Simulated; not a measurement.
Relaxed IrO$_{2}$ (rutile):

```
CELL_PARAMETERS angstrom
      4.52926     0.00000     0.00000
      0.00000     4.52926     0.00000
      0.00000     0.00000     6.35961
ATOMIC_POSITIONS crystal
  Ir 0.00000 0.00000 0.00000
  Ir 0.00000 0.00000 0.50000
  Ir 0.50000 0.50000 0.25000
  Ir 0.50000 0.50000 0.75000
  O  0.30843 0.30843 0.00000
  O  0.30843 0.30843 0.50000
  O  0.80843 0.19157 0.25000
  O  0.80843 0.19157 0.75000
  O  0.19157 0.80843 0.25000
  O  0.19157 0.80843 0.75000
  O  0.69157 0.69157 0.00000
  O  0.69157 0.69157 0.50000
```

The atoms are displaced by Q × the pattern below (from a DFPT mode at Z = (0.0, 0.0, 0.5), largest move 1; Q in Å), at fixed cell. It is one choice among 2 degenerate patterns. (q is in reciprocal vectors of the primitive cell; the cell shown is doubled to hold the pattern.)

```
atom       x       y      z
----  ------  ------  -----
O5     0.707  -0.707  0.000
O6    -0.707   0.707  0.000
O7    -0.141  -0.141  0.000
O8     0.141   0.141  0.000
O9     0.141   0.141  0.000
O10   -0.141  -0.141  0.000
O11   -0.707   0.707  0.000
O12    0.707  -0.707  0.000
```

Atoms not listed stay in place.

Calculation: PBE (plane waves to 420 eV, PAW, scalar-relativistic). k mesh 10×10×8 (Γ-centred), Fermi-Dirac smearing 0.05 eV. E stands for the smeared free energy. With partly filled bands, energies and forces of such displacements shift with the k mesh and the smearing. IrO2 is run without spin polarisation and with no Hubbard U. IrO2 was relaxed with its symmetry unable to fall. Spin-orbit coupling is left out, though Ir is heavy. ΔE is measured from the undisplaced structure. The last digit holds for this mesh only.

```json
[
 {"Q (Å)": "-0.1000", "ΔE (meV/cell)": "147.4"},
 {"Q (Å)": "-0.0833", "ΔE (meV/cell)": "102.5"},
 {"Q (Å)": "-0.0667", "ΔE (meV/cell)": "withheld"},
 {"Q (Å)": "-0.0500", "ΔE (meV/cell)": "36.9"},
 {"Q (Å)": "-0.0333", "ΔE (meV/cell)": "16.4"},
 {"Q (Å)": "-0.0167", "ΔE (meV/cell)": "4.1"},
 {"Q (Å)": "0.0000", "ΔE (meV/cell)": "0.0"},
 {"Q (Å)": "0.0167", "ΔE (meV/cell)": "4.1"},
 {"Q (Å)": "0.0333", "ΔE (meV/cell)": "16.4"},
 {"Q (Å)": "0.0500", "ΔE (meV/cell)": "36.9"},
 {"Q (Å)": "0.0667", "ΔE (meV/cell)": "withheld"},
 {"Q (Å)": "0.0833", "ΔE (meV/cell)": "102.5"},
 {"Q (Å)": "0.1000", "ΔE (meV/cell)": "147.4"}
]
```

Question: Fit an even polynomial form (powers 2, 4) to the given rows and predict ΔE at Q = -0.0667.

Answer: Least squares on the 11 given rows: ΔE = (14800)·Q² + (-6097)·Q⁴, in meV/cell with Q in Å; root-mean-square residual 0.05 meV/cell. At -0.0667 the fit gives 65.7 meV/cell; the calculation gives 65.6 meV/cell, so the interpolation is off by 0.1 (+0.2 %). The quadratic term alone would give 65.8 meV/cell.

(A displaced cell: forces are minus the slopes of the energy, force constants its curvatures, and phonons follow from these.)
